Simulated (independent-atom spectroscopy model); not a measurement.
## Be₂Re: ion backscattering

Material: Be₂Re, density 11.559 g/cm³ (from a DFT-relaxed cell). Simulated ion backscattering from a thin film (Rutherford cross sections with L'Ecuyer screening, mean atomic weights, no energy loss or resonances); ideal resolution, and atoms about as light as the ion give no peak.

Conditions: 1.5 MeV ⁴He ions, scattering angle 165°.

```csv
energy (keV),assignment,relative intensity,kinematic factor,cross section (b/sr)
229,Be,0.38,0.1527,0.0249
1378,Re,100.0,0.9189,13.1
```
